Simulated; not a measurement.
Polymorphs of TaSe2, each relaxed with plane-wave PAW LDA:

A: R-3m, undistorted octahedral TaSe2 layers in a three-layer stacking (not the 3R phase, whose layers are trigonal prismatic)
a = b = 3.392 Å, c = 18.921 Å, α = β = 90.00°, γ = 120.00°

| atom | site | symmetry | x | y | z |
|---|---|---|---|---|---|
| Se | 6c | 3m | 0.0000 | 0.0000 | 0.2456 |
| Ta | 3a | -3m | 0.0000 | 0.0000 | 0.0000 |

B: P-3, a supercell of octahedral TaSe2 layers stacked directly above one another, with the Ta atoms of each layer drawn together into star-shaped clusters (a charge-density-wave distortion), a = b = 12.3178 Å, c = 6.2078 Å, α = β = 90.00°, γ = 120.00°

**Question.** Rank these by energy per atom at 0 K (lowest first), as LDA gives it.

**Answer.** B (+0 meV/atom), A (+20 meV/atom)

Typed or built starts, not in the databases checked: B. Standing as an ambient phase not checked: A. Weakly bound layers, chains or molecules computed without a dispersion correction, so cells and soft constants are ill determined: A; B. All cells were relaxed under the symmetry of their starts (and spin orders); stability against distortions was not tested throughout. Rows with no word on spin ran without spin polarisation. Spin–orbit coupling is left out wherever it is not named.

Energies hold the estimated change up to a 700 eV cutoff; steps of a few meV lie near the error of the meshes.

Potentials: the later of the program's two PAW sets.
